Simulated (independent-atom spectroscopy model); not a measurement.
Ge₃Mo₅: microprobe k-ratios

Material: Ge₃Mo₅, density 9.623 g/cm³ (from a DFT-relaxed cell). Simulated microprobe data: single-scattering Monte Carlo (8000 tracks, Dirac elastic cross sections, Joy-Luo stopping), k-ratios against notional pure-element standards, absorption on the way out, no fluorescence or Coster-Kronig feeding. H to Be give no line.

Beam 25 keV at normal incidence, take-off angle 40°.

| line | mass share (%) | k-ratio | k / mass fraction | escaping fraction | mean depth (nm) |
| --- | --- | --- | --- | --- | --- |
| Ge Lα | 31.2 | 0.182 | 0.58 | 0.28 | 440 |
| Mo Lα | 68.8 | 0.555 | 0.81 | 0.56 | 420 |

Run: 0.97 s of CPU time on 1 thread of Intel(R) Xeon(R) Processor @ 2.60GHz (shared host), peak memory 0.87 GiB. The time includes the standards where they had not yet been cached.
